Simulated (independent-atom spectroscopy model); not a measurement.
**Neutron scattering length density of CaSi₂O₅**

Material: CaSi₂O₅, density 3.657 g/cm³ (from a cell in the Crystallography Open Database). Calculated from tabulated bound coherent scattering lengths (real part) and cross sections, with absorption scaled as 1/v; nuclear scattering only.

Wavelength 6 Å.

| Property | Result |
| --- | --- |
| Scattering length density | 5.25 × 10⁻⁶ Å⁻² |
| Critical q | 0.0162 Å⁻¹ |
| Absorption coefficient | 0.0322 cm⁻¹ |
| Incoherent coefficient | 0.000725 cm⁻¹ |
| N × coherent cross section (no crystal structure) | 0.353 cm⁻¹ |
| 1/e length, absorption and incoherent | 303 mm |
| X-ray scattering length density at Cu Kα (rₑNΣf₁, Henke) | 31.4 × 10⁻⁶ Å⁻² |
